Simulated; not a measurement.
Here is the system:

IrO₂:
```
CELL_PARAMETERS angstrom
      4.52828     0.00000     0.00000
      0.00000     4.52828     0.00000
      0.00000     0.00000     3.18076
ATOMIC_POSITIONS crystal
  Ir 0.00000 0.00000 0.00000
  Ir 0.50000 0.50000 0.50000
  O  0.30856 0.30856 0.00000
  O  0.19144 0.80856 0.50000
  O  0.69144 0.69144 0.00000
  O  0.80856 0.19144 0.50000
```

This is the PBE-relaxed structure.

**Question.** All from the unnamed program at the PBE level (PAW), unless another level is named. Predict the electronic character.

**Answer.** metallic (no gap).

**Question.** And the density of states at the Fermi level?

**Answer.** 0.51 states/eV per atom (mean over ±0.08 eV).

**Question.** Predict the formation energy from the elements (no fitted shifts).

**Answer.** -0.78 eV/atom.

**Question.** Next, the gap with spin–orbit coupling?

**Answer.** none (metallic).

Space group P4_2/mnm (rutile). Symmetry was held in the PBE relaxation; of distortions, only those at the zone centre were tested. No spin polarisation was allowed. The references are the lowest solids computed at this level, not always the standard phases (solids in place of the gases). Scalar-relativistic: spin–orbit coupling is off unless named, which matters more the heavier the elements.

Potentials: the later of the program's two PAW sets.
